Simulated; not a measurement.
Problem. Write an input for a full relaxation of cell and atoms of LaOF with PBE (scalar-relativistic), a cutoff of 420 eV (density cutoff 4 times that), a Γ-centred 6×6×4 mesh and Gaussian smearing of 0.05 eV, without spin polarisation. Stop at forces under 0.03 eV/Å and stress under 0.3 GPa, or after 60 steps. Forces, stress and eigenvalues are wanted. The structure:
```
CELL_PARAMETERS angstrom
3.8194877506 0.0000000000 0.0000000000
0.0000000000 3.8194877506 0.0000000000
0.0000000000 0.0000000000 6.7338219564
ATOMIC_POSITIONS crystal
La 0.5000000000 0.0000000000 0.2058000000
La 0.0000000000 0.5000000000 0.7942000000
O 0.0000000000 0.0000000000 0.0000000000
O 0.5000000000 0.5000000000 0.0000000000
F 0.5000000000 0.0000000000 0.6497000000
F 0.0000000000 0.5000000000 0.3503000000
```

Solution. 
```yaml
crystal:
  lattice:
    - [3.8194877506, 0.0, 0.0]
    - [0.0, 3.8194877506, 0.0]
    - [0.0, 0.0, 6.7338219564]
  atoms:
    - { symbol: La, position: [0.5, 0.0, 0.2058] }
    - { symbol: La, position: [0.0, 0.5, 0.7942] }
    - { symbol: O, position: [0.0, 0.0, 0.0] }
    - { symbol: O, position: [0.5, 0.5, 0.0] }
    - { symbol: F, position: [0.5, 0.0, 0.6497] }
    - { symbol: F, position: [0.0, 0.5, 0.3503] }
basis:
  ecutwfc: 420
  ecutrho_ratio: 4
kpoints:
  mp_grid: { grid: [6, 6, 4] }
hamiltonian:
  xc: pbe
scf:
  occupations: { method: gaussian, width: 0.05 }
output:
  forces: true
  stress: true
  eigenvalues: true
relax:
  f_tol: 0.03
  max_steps: 60
  cell: { stress_tol: 0.3 }
```

Launched as:
```sh
dft run input.yaml --threads 4 --pin off --max-ram 8192MiB --backend cpu --events-out ev --progress --plain --runs-dir out
```

Run as written, it has 48 valence electrons, 1933 plane waves at Γ (in the final cell), 16 symmetry operations and 30 irreducible k-points; it took 76 SCF iterations in all. It ran for 28 s on 4 threads of Arm Neoverse V1, on a shared host, peak memory 0.47 GiB.

The Crystallography Open Database holds a cell of this formula and space group, from which this one stands far in volume, proportions or bonds. 
